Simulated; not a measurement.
BeTe: structures and their energies

12 relaxations of BeTe ended in 6 distinct structures. Calculation: PBEsol (plane waves to 420 eV, PAW, scalar-relativistic).

| # | space group | Pearson | type | E − E(lowest) (eV/atom) | V (Å³/atom) | gap (eV, no SOC) | coordination | runs ending here |
|---|---|---|---|---|---|---|---|---|
| 1 | F-43m | cF8 | zinc blende type | 0.000 | 22.00 | 1.84 | Te 4 (tetrahedral), Be 4 (tetrahedral) | 6 |
| 2 | P6₃/mmc | hP4 | NiAs type | 0.43 | 18.71 | 0.00 | Te 6, Be 6 (octahedral) | 2 |
| 3 | Fm-3m | cF8 | rock salt type | 0.45 | 18.63 | 0.00 | Te 6 (octahedral), Be 6 (octahedral) | 1 |
| 4 | P6₄22 | hP6 | – | 0.69 | 20.81 | 0.00 | – | 1 |
| 5 | Pmmm | oP4 | – | 0.71 | 19.06 | 0.00 | – | 1 |
| 6 | P4/mmm | tP2 | – | 0.79 | 20.28 | 0.00 | – | 1 |

Coordination numbers (neighbours up to the widest gap in distance over summed covalent radii, below 1.35; n+m marks a second, longer set; metal–metal contacts left out). F-43m, cF8, zinc blende type is the lowest of the structures calculated here.

BeTe has the cubic space group F-43m (No. 216), the zinc blende structure, Pearson symbol cF8. Cell: a = 5.6043 Å, b = 5.6043 Å, c = 5.6043 Å, α = 90.00°, β = 90.00°, γ = 90.00°. Te on 4c is surrounded by 4 Be at 2.427 Å (tetrahedral). Be on 4a sees 4 Te at 2.427 Å (tetrahedral). (Neighbours: up to the widest gap in distance over summed covalent radii, below 1.35, at either atom; cation-cation and far metal-metal contacts left out.)
(The calculation used a cell of 2 atoms; values per cell refer to that cell.)

 2 generated cells of layers, chains or molecules, poorly bound without dispersion, are left out. Each run could gain symmetry but not lose that of its start, so entries can be saddle points. From databases, or of a type measured for this composition: F-43m, cF8, zinc blende type; the others are generated cells (placed on structure types, drawn at random, substituted or restacked) that were not matched to a known phase here. Static energies at zero pressure. The runs use different k-meshes, so differences are rounded accordingly. No spin polarisation in the result. Spin-orbit coupling is missing; with elements this heavy it can move band edges by tenths of an eV or more.
